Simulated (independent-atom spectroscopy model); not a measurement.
**X-ray reflectivity of BaTiO₃ / TiSi₂ / In₂O₃ / CuO / Si**

Model calculation of the specular X-ray reflectivity by Parratt recursion with Névot-Croce roughness and Henke factors; no beam divergence or background; θ is the grazing angle of incidence, not 2θ. Photon energy 8047.8 eV; layers from the top.

```
 layer  density (g/cm³)  thickness (nm)  roughness of its top (nm)
BaTiO₃             5.77            6.31                       0.69
 TiSi₂             3.77            19.5                        0.6
 In₂O₃             6.48            25.2                       0.17
   CuO             5.61            3.03                       0.15
    Si             2.33       substrate                        0.2
```

(θ (°), log₁₀ R): (0.070, -0.02), (0.090, -0.03), (0.110, -0.03), (0.130, -0.04), (0.150, -0.05), (0.170, -0.06), (0.190, -0.07), (0.210, -0.08), (0.230, -0.10), (0.250, -0.13), (0.270, -0.17), (0.290, -0.33), (0.310, -1.15), (0.330, -0.32), (0.350, -0.51), (0.370, -1.28), (0.390, -1.39), (0.410, -1.16), (0.430, -0.90), (0.450, -1.13), (0.470, -1.35), (0.490, -1.43), (0.510, -1.94), (0.530, -2.18), (0.550, -1.73), (0.570, -1.78), (0.590, -1.95), (0.610, -1.91), (0.630, -2.03), (0.650, -2.65), (0.670, -3.36), (0.690, -2.73), (0.710, -2.80), (0.730, -2.78), (0.750, -2.52), (0.770, -2.57), (0.790, -3.16), (0.810, -4.60), (0.830, -3.35), (0.850, -3.46), (0.870, -3.28), (0.890, -2.80), (0.910, -2.71), (0.930, -3.04), (0.950, -4.14), (0.970, -3.54), (0.990, -3.38), (1.010, -3.89), (1.030, -3.37), (1.050, -2.90), (1.070, -2.87), (1.090, -3.24), (1.110, -4.17), (1.130, -3.66), (1.150, -3.57), (1.170, -4.46), (1.190, -3.94), (1.210, -3.26), (1.230, -3.18), (1.250, -3.52)

The reflectivity stays below one half from 0.29° on. Away from its ends the grid shows 12 minima deeper than 0.02 in log₁₀ R, and log₁₀ R is -3.5 at 1.25°.
